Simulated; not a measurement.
An unnamed-code run. Input:

Unnamed-code input:
```yaml
crystal:
  lattice:
    - [-1.7995573253, 1.7995573253, 3.7071389413]
    - [1.7995573253, -1.7995573253, 3.7071389413]
    - [1.7995573253, 1.7995573253, -3.7071389413]
  atoms:
    - { symbol: Ni, position: [0.75, 0.25, 0.5] }
    - { symbol: Ni, position: [0.25, 0.75, 0.5] }
    - { symbol: Ta, position: [0.0, 0.0, 0.0] }
    - { symbol: Ni, position: [0.5, 0.5, 0.0] }
kpoints:
  mp_grid: { grid: [16, 16, 16] }
  band_path:
    path:
      - [[0.0, 0.0, 0.0], [0.0, 0.0, 0.5], [0.25, 0.25, 0.25], [0.0, 0.5, 0.0], [0.0, 0.0, 0.0], [0.5, 0.5, -0.5], [0.3089106281, 0.6910893719, -0.3089106281]]  # Γ-X-P-N-Γ-M-S
      - [[-0.3089106281, 0.3089106281, 0.3089106281], [0.0, 0.0, 0.0]]  # S_0-Γ
      - [[0.0, 0.0, 0.5], [-0.1178212562, 0.1178212562, 0.5]]  # X-R
      - [[0.5, 0.5, -0.1178212562], [0.5, 0.5, -0.5]]  # G-M
    npoints: 12
hamiltonian:
  xc: r2scan
  pseudopotentials: { kind: paw }
scf:
  n_extra_bands: 8
  convergence: { dr2_threshold: 0.0000000001 }
  occupations: { method: gaussian, width: 0.1 }
checkpoint: { write: metal.run }
output:
  forces: true
  stress: true
  eigenvalues: true
  cutoff_correction: 700 eV
  dos:
    e_range: [-15.0, 12.0]
    de: 0.05
    nscf_kmesh: { grid: [24, 24, 24] }
    projected: { site_lists: { cell: [Ni, Ta] } }
```

Output (shortened):

```
Pseudopotentials: kind: paw
Pseudopotential: Ni, paw, valence charge 18
Pseudopotential: Ta, paw, valence charge 13
Functional definition: r2SCAN
Crystal: 4 atoms, lattice volume = 48.021 Å³
Basis set: ecut = 500 eV, 1217 PW (Γ), exchange–correlation on 144×144×144 points (64 copies of the dense FFT grid, shifted against one another)
Bands: 42, of which v1, the nominal top of the filled ones, is band 34 counted from 1 (33 counted from 0)
Symmetry: 16 space group operations
Space group: I4/mmm (ITA 139), of the structure as read, at distance tolerance 3.6e-5 Å
k-points: 349 of 4096
PAW frozen core: Ni, regenerated for the run's functional
PAW frozen core: Ta, regenerated for the run's functional
Initial wavefunctions: pseudopotential atomic-orbital guess
Eigensolver: davidson
Functional: x = r2scan, c = r2scan; τ floored in thin density (d = 2e-4 eV/Å³)
SCF iter   1: F=—  HF=-27481.444094 eV  |F-HF|=—  |Δ(HF+E_count)|=         —  Δρ=3.87e-2  dr2=6.16e-1  dr2_τ=1.42e-1  ethr=1.77e-3  ⟨swp⟩=5.6  Hψ=48877  notcnv=0  defer=20
all-band conjugate gradients solve this SCF's bands
preconditioner: auto → Kerker (q_TF=auto, 2.884 Å⁻¹)
SCF iter   2: F=—  HF=-27481.604719 eV  |F-HF|=—  |Δ(HF+E_count)|=   1.61e-1  Δρ=3.21e-2  dr2=2.97e-1  dr2_τ=2.01e-2  ethr=9.19e-4  ⟨swp⟩=3.0  Hψ=26101  notcnv=0  defer=905
SCF iter   3: F=—  HF=-27481.563978 eV  |F-HF|=—  |Δ(HF+E_count)|=   4.07e-2  Δρ=1.20e-2  dr2=6.21e-2  dr2_τ=2.94e-4  ethr=4.44e-4  ⟨swp⟩=2.6  Hψ=21476  notcnv=0  defer=905
SCF iter   4: F=—  HF=-27481.560879 eV  |F-HF|=—  |Δ(HF+E_count)|=   3.10e-3  Δρ=1.20e-2  dr2=5.13e-2  dr2_τ=2.50e-4  ethr=9.27e-5  ⟨swp⟩=2.0  Hψ=21485  notcnv=0  defer=909
SCF iter   5: F=—  HF=-27481.556852 eV  |F-HF|=—  |Δ(HF+E_count)|=   4.03e-3  Δρ=3.40e-3  dr2=2.75e-3  dr2_τ=5.46e-5  ethr=7.65e-5  ⟨swp⟩=2.0  Hψ=16199  notcnv=0  defer=909
SCF iter   6: F=—  HF=-27481.557635 eV  |F-HF|=—  |Δ(HF+E_count)|=   7.83e-4  Δρ=1.17e-3  dr2=5.28e-4  dr2_τ=2.67e-5  ethr=4.10e-6  ⟨swp⟩=2.0  Hψ=24109  notcnv=0  defer=909
SCF iter   7: F=—  HF=-27481.557701 eV  |F-HF|=—  |Δ(HF+E_count)|=   6.62e-5  Δρ=7.43e-4  dr2=2.02e-4  dr2_τ=2.22e-6  ethr=7.89e-7  ⟨swp⟩=1.2  Hψ=13991  notcnv=0  defer=909
SCF iter   8: F=—  HF=-27481.557699 eV  |F-HF|=—  |Δ(HF+E_count)|=   1.95e-6  Δρ=5.77e-5  dr2=1.07e-6  dr2_τ=7.93e-8  ethr=3.02e-7  ⟨swp⟩=1.5  Hψ=16434  notcnv=0  defer=909
SCF iter  15: F=-27481.557699 eV  HF=-27481.557699 eV  |F-HF|=3.27e-11  |Δ(HF+E_count)|=  2.55e-11  Δρ=2.84e-7  dr2=3.06e-11  dr2_τ=1.65e-13  ethr=1.00e-12  ⟨swp⟩=3.4  Hψ=53445  notcnv=0
SCF 1 converged in 15 iterations: F = -27481.557699 eV  dr2 = 3.06e-11
NSCF: frozen V_eff on 112 k-points
NSCF: frozen V_eff on 1063 k-points
SCF converged after 15 iterations
Free energy (F): -27481.557699 eV
Harris-Foulkes:  -27481.557699 eV  (|F-HF|=3.27e-11)
Internal energy: -27481.551436 eV  (E = F + TS)
E sigma→0 (E₀):  -27481.554568 eV
Entropy (-TS):   -0.006264 eV (-1.566 meV/atom)
Estimated correction to a cutoff of 700 eV: -0.008817 eV
Fermi energy:    19.650123 eV
--- Per-component energies (eV) ---
  E_band       = -963.724249
  E_kinetic    = 1218.944625
  E_local      = -11338.632306  (includes V_loc(G=0)·N_el)
  E_nonlocal   = 1932.546323
  E_hartree    = 4782.269188
  E_xc         = -443.161686
  E_vxc        = -577.014653  (∫ρ·V_xc dr)
  E_paw        = -13355.048213  (= ΣΔE_a)
  E_vpaw       = -1801.926561  (= ΣTr[D̂ρ^β])
  E_aug_tail   = 0.000776  (compensation charges beyond the density's cutoff)
  E_vtau       = 37.819553  (kinetic-family band-sum trace: ∫τ·v_τ [+ j·A + Jᵃ·Aᵃ] dr)
  E_ewald      = -10276.813656
  E_core_change = -1.656486  (= ΣΔE_core)
  E_smearing   = -0.006264  (= −TS)
  E_closure    = 0.000000  (closes the sum)
  Σ components = -27481.557699   (vs F -27481.557699, Δ=0.00e0)
  [band-id]    e_kinetic+e_local+e_nonlocal+2·e_hartree+e_vxc+e_vpaw+e_augmentation_tail+e_vtau = -963.723868   (vs E_band -963.724249, Δ=3.81e-4)
--- Forces (eV/Å), atoms counted from 1 ---
  atom   1  Ni     0.00000000     0.00000000     0.00000000
  atom   2  Ni     0.00000000     0.00000000     0.00000000
  atom   3  Ta     0.00000000     0.00000000     0.00000000
  atom   4  Ni     0.00000000     0.00000000     0.00000000
  max |Σ_I F_I| component: 9.71e-17 eV/Å
--- Stress (GPa, compression-positive) ---
       -0.006011       0.000000       0.000000
        0.000000      -0.006011       0.000000
        0.000000       0.000000       0.007156
  P = ⅓ Tr σ = -0.0016 GPa (-0.016 kbar)
  The stress holds the Pulay correction. Without it, at fixed plane waves, as pw.x and ABINIT print it: P = -0.1425 GPa
  The stress includes an estimate of the error left by incomplete SCF convergence (largest component -0.0001 GPa).
--- Band table (eV; the first three rows and the last of 349) ---
  k-point 0: bands = ["-87.3515", "-87.3290", "-87.3270", "-50.3306", "-46.3517", "-46.3517", "-46.3178", "-46.2881", "-46.2758", "-46.2758", "-46.1875", "-46.1875", "-46.0554", "-16.1891", "-16.1836", "-16.1836", "9.9405", "14.4487", "15.0119", "15.2952", "15.9810", "16.6927", "16.6927", "16.8117", "16.8117", "17.3290", "17.6028", "17.6028", "18.0918", "18.3329", "18.6274", "19.3859", "20.8634", "20.9257", "21.0450", "21.0450", "21.7118", "23.6234", "27.7498", "27.7498", "28.7487", "30.0923"]
  k-point 1: bands = ["-87.3511", "-87.3293", "-87.3271", "-50.3306", "-46.3529", "-46.3515", "-46.3171", "-46.2873", "-46.2764", "-46.2722", "-46.1911", "-46.1873", "-46.0555", "-16.1889", "-16.1886", "-16.1866", "10.0609", "14.5239", "15.0953", "15.3419", "16.0220", "16.5589", "16.7400", "16.7497", "16.8483", "17.3594", "17.5668", "17.6153", "18.1126", "18.3347", "18.5998", "19.3248", "20.3057", "20.7720", "20.9424", "21.0294", "22.5392", "23.2369", "27.7239", "27.8024", "28.7701", "28.8875"]
  k-point 2: bands = ["-87.3499", "-87.3302", "-87.3274", "-50.3307", "-46.3561", "-46.3511", "-46.3151", "-46.2850", "-46.2782", "-46.2621", "-46.2014", "-46.1867", "-46.0558", "-16.2021", "-16.1950", "-16.1883", "10.4146", "14.7356", "15.3392", "15.4750", "16.1444", "16.2096", "16.5367", "16.9064", "16.9553", "17.4389", "17.4730", "17.6641", "18.1107", "18.3322", "18.5222", "19.1927", "19.4198", "20.5289", "20.9663", "20.9856", "22.3901", "23.6532", "27.5410", "27.5769", "27.9167", "28.8516"]
  k-point 348: bands = ["-87.3463", "-87.3322", "-87.3290", "-50.3337", "-46.3606", "-46.3606", "-46.3025", "-46.2869", "-46.2646", "-46.2646", "-46.1898", "-46.1898", "-46.0671", "-16.2119", "-16.1823", "-16.1823", "12.5338", "13.4137", "13.9564", "14.9670", "15.2916", "15.2916", "16.1105", "16.4710", "17.5365", "18.1155", "18.1250", "18.1250", "18.6880", "18.6880", "18.7036", "18.8586", "19.3849", "21.4661", "22.3671", "22.3726", "22.3726", "22.7919", "22.7919", "23.4327", "30.8255", "31.4594"]
  band table: 42 of 42 bands, residual norms ≤ 1.0e-3 eV
```

Cost: roughly 4 core-minutes on shared cores.

The workflow started from an entry of the Crystallography Open Database (COD), which files this formula under 2 space groups. Whether it is the stable phase at ambient conditions was not checked. The cell was relaxed with r²SCAN under the symmetry of its start; its stability against distortions is not shown here. No spin polarisation was allowed. Axis ratios of metals converge slowly with the k-mesh, so a and c are less sure than the volume. Scalar-relativistic: spin–orbit coupling is off unless named, which matters more the heavier the elements.

Potentials: the later of the program's two PAW sets.

The unnamed code is a plane-wave DFT program.
